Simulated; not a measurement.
## Calculated with an electronic-structure code: NiSnRu, settings compared

Launch command:

```bash
dft run input.yaml --threads 1 --pin off --max-ram 2560MiB --backend cpu --events-out ev --progress --plain --runs-dir out
```

Input:

```yaml
crystal:
  lattice:
    - [2.095931, 3.630253, 0.0]
    - [-2.095931, 3.630253, 0.0]
    - [0.0, 0.0, 5.298838]
  atoms:
    - { symbol: Sn, position: [0.3333, 0.3334, 0.25] }
    - { symbol: Sn, position: [0.6666, 0.6667, 0.75] }
    - { symbol: Ni, position: [0.3333, 0.3334, 0.75] }
    - { symbol: Ni, position: [0.6666, 0.6667, 0.25] }
    - { symbol: Ru, position: [0.0, 0.0, 0.0] }
    - { symbol: Ru, position: [0.0, 0.0, 0.5] }
  symmetry: { tolerance: 0.0003 }
kpoints:
  mp_grid: { grid: [5, 5, 4], shift: [0, 0, 0] }
magnetization:
  spin_polarized: false
scf:
  occupations: { method: methfessel_paxton, width: 0.0359 }
hamiltonian:
  pseudopotentials: { kind: paw }
  xc: pbe
basis:
  ecutwfc: 420
output:
  forces: true
  stress: true
  eigenvalues: true
```

Origin of the cell: a known structure type with other elements, at an estimated volume, so it need not be a known compound.

Output of this run (shortened):

```
Warning: the atoms were moved onto the symmetric positions of the space group found under crystal.symmetry.tolerance 3.0e-4 (fractional; no operation is sought that the atoms, as they stand i […]
Pseudopotentials: kind: paw
Pseudopotential: Sn, paw, valence charge 14, recommended cutoff 420 eV (normal), Sn.paw
Pseudopotential: Ni, paw, valence charge 18, recommended cutoff 420 eV (normal), Ni.paw
Pseudopotential: Ru, paw, valence charge 16, recommended cutoff 420 eV (normal), Ru.paw
Functional definition: PBE
  exchange = pbe_x(kappa = kappa, mu = beta*pi^2/3)
  correlation = pbe_c(beta = beta)
Crystal: 6 atoms, lattice volume = 80.635 Å³
Basis set: ecut = 420 eV, 1559 PW (Γ), exchange–correlation on 60×60×72 points (8 copies of the dense FFT grid, shifted against one another)
Bands: 58, of which v1, the nominal top of the filled ones, is band 48 counted from 1 (47 counted from 0)
Symmetry: 24 space group operations
[… 8 lines left out …]
Initial density: superposition of atomic densities (neutral atoms: chi_scale 0, normalization atom), corrected by the library's trained network
Functional: x = pbe(κ = 0.804, μ = 0.219515), c = pbe(β = 0.066725)
SCF iter   1: F=—  HF=-35484.677444 eV  Δρ=1.07e-2  dr2=6.76e-2  defer=1
SCF iter   2: F=—  HF=-35484.675048 eV  S|Δr|=    0.00e0  Δρ=4.26e-3  dr2=1.16e-2  defer=46
SCF iter   3: F=—  HF=-35484.674742 eV  S|Δr|=    0.00e0  Δρ=7.91e-4  dr2=4.77e-4  defer=33
SCF iter   4: F=—  HF=-35484.674746 eV  S|Δr|=    0.00e0  Δρ=2.02e-4  dr2=1.46e-5  defer=33
SCF iter   5: F=—  HF=-35484.674735 eV  S|Δr|=    0.00e0  Δρ=2.92e-5  dr2=3.82e-7  defer=33
SCF iter   6: F=-35484.674735 eV  HF=-35484.674735 eV  S|Δr|=    0.00e0  Δρ=7.01e-6  dr2=3.50e-8
SCF 1 converged in 6 iterations: F = -35484.674735 eV  dr2 = 3.50e-8
SCF converged after 6 iterations
Stability not checked: this state was not tested for a lower state beside it, because cold or Methfessel-Paxton smearing, or corrected tetrahedra, fill the levels in a way that the test cannot read (fill_not_monotonic; […]
Free energy (F): -35484.674735 eV
Harris-Foulkes:  -35484.674735 eV  (|F-HF|=1.23e-8)
Internal energy: -35484.673467 eV  (E = F + TS)
E sigma→0 (E₀):  -35484.674418 eV
Entropy (-TS):   -0.001268 eV (-0.211 meV/atom)
Fermi energy:    20.743601 eV
--- Per-component energies (eV) ---
  E_band       = -543.249184
  E_kinetic    = 1997.422262
  E_local      = -10910.521195  (includes V_loc(G=0)·N_el)
  E_nonlocal   = 1910.751538
  E_hartree    = 4799.385989
  E_xc         = -1321.846434
  E_vxc        = -898.541968  (∫ρ·V_xc dr)
  E_paw        = -18475.818784  (= ΣΔE_a)
  E_vpaw       = -2241.137738  (= ΣTr[D̂ρ^β])
  E_aug_tail   = 0.000713  (compensation charges beyond the density's cutoff)
  E_ewald      = -13484.047555
  E_smearing   = -0.001268  (= −TS)
  Σ components = -35484.674735   (vs F -35484.674735, Δ=0.00e0)
--- Forces (eV/Å), atoms counted from 1 ---
  atom   1  Sn     0.000000     0.000000     0.000000
  atom   2  Sn     0.000000    -0.000000     0.000000
  atom   3  Ni     0.000000     0.000000     0.000000
  atom   4  Ni    -0.000000    -0.000000     0.000000
  atom   5  Ru     0.000000    -0.000000     0.000000
  atom   6  Ru     0.000000    -0.000000     0.000000
  max |Σ_I F_I| component: 6.94e-17 eV/Å
--- Stress (GPa, compression-positive) ---
       25.736685       0.000000       0.000000
        0.000000      25.736685       0.000000
        0.000000       0.000000      24.129901
  P = ⅓ Tr σ = 25.2011 GPa (252.011 kbar)
```

The same input was run again with these changes:

1. `basis.ecutwfc` 420 → "40.4 Ry"; `hamiltonian.xc` pbe → revpbe
2. `crystal.symmetry` { tolerance: 0.0003 } → { detect: false }; `accuracy` default → low
3. `kpoints.mp_grid.grid` [5, 5, 4] → [3, 3, 3]
4. `crystal.lattice` scaled; `scf.max_iter` default → 50

| run | end | SCF iterations | P (GPa) | max force component (eV/Å) | moment (μB) | ΔE(σ→0) (meV/atom) |
| --- | --- | --- | --- | --- | --- | --- |
| base | converged | 6 | 25.20 | 0.000 | – | 0 |
| 1 | converged | 6 | 28.34 | 0.000 | – | – |
| 2 | converged | 6 | 25.20 | 0.004 | – | 0.00 |
| 3 | converged | 6 | 25.72 | 0.000 | – | 29.96 |
| 4 | converged | 9 | 875.04 | 0.000 | – | – |

Energies are compared only where functional, datasets, charge and starting cell are the same.

Not properties of the system: run 3 (too coarse or loose: `kpoints.mp_grid.grid` = [3, 3, 3]), run 4 (a lattice far too small).

Caveats of the base run: no spin polarisation, so a magnetic state may lie lower; the given cell is far from equilibrium, with atoms too close or a volume far off; the k mesh is coarse if the cell is a metal.

Run 1: forces of this functional can be a tenth off on datasets made under PBE.

The base run took 4.1 s on 1 thread of Arm Neoverse V1 (shared host), peak memory 0.39 GiB, from the program's own first density.
